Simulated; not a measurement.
hypothetical Nb (diamond)

```
Nb
1.0
    0.00000     2.95268     2.95268
    2.95268     0.00000     2.95268
    2.95268     2.95268     0.00000
Nb
2
Direct
  0.25000   0.25000   0.25000
  0.00000   0.00000   0.00000
```

The cubic crystal is stretched along [001] and shrunk across it; the ratio is the stretch along the axis over the stretch across it, 1 for the crystal above. The volume and the fractional atomic positions are held.

Calculation: PBE (plane waves to 420 eV, PAW, scalar-relativistic). Energies are extrapolated to zero smearing. Meshes differ from point to point; differences under 0.01 eV/atom mean nothing. k meshes: 14×14×14, 15×15×15, 16×16×16. Nb is run without spin polarisation. Nb was placed on the diamond prototype; in this space group it isn't among the measured cells at hand, so it is a hypothetical phase, unless it forms under other conditions; the measured ambient cells at hand have space group No. 229. Nb was relaxed with its symmetry unable to fall. The zero of ΔE is the cubic cell at ratio 1.

Give the computed ΔE (eV/atom) at ratio = 0.660, 0.707, 0.763, 0.797, 0.866, 0.900, 0.934, 1.106.


```
ratio  ΔE (eV/atom)
-----  ------------
0.660         -0.66
0.707         -0.51
0.763         -0.34
0.797         -0.24
0.866         -0.10
0.900         -0.05
0.934         -0.02
1.106         -0.05
```

(Under strain, the slope of the energy per volume gives the stress and its curvature an elastic modulus.)
